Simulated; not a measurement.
Mg2H6Ru in space group Fm-3m (No. 225; Mg on 8c, H on 24e, Ru on 4a) at seven volumes, DFT-LDA with PAW potentials, atoms relaxed at each in a fixed cubic cell. One pressure is withheld.

| V (Å³/atom) | P (GPa) | gap on the k-mesh (eV) |
|---|---|---|
| 6.998 | 9.69 | 3.00 |
| 7.228 | 5.96 | 3.05 |
| 7.459 | 2.75 | 3.02 |
| 7.690 | 0.00 | 2.99 |
| 7.920 | ? | 2.96 |
| 8.151 | -4.39 | 2.94 |
| 8.382 | -6.18 | 2.91 |

Q: Fit the shown pressures and predict the withheld one.

A: P = (3/2)B₀(x^(7/2) − x^(5/2))[1 + (3/4)(B′ − 4)(x − 1)] with x = (V₀/V)^(2/3). Least squares on the six rows gives V₀ = 7.690 Å³/atom, B₀ = 85.0 GPa, B′ = 4.00. At V = 7.920, x = 0.9805 and P = -2.36 GPa. The run itself gave -2.37 GPa.

The workflow started from a Materials Project entry (that database holds measured and hypothetical structures alike); the Crystallography Open Database copy checked does not list it. Whether it is the stable phase at ambient conditions was not checked. The cell was relaxed with LDA under the symmetry of its start; phonons on a q-mesh show no instability. The run is not spin-polarised. Spin–orbit coupling is left out wherever it is not named.

Potentials: the later of the program's two PAW sets.
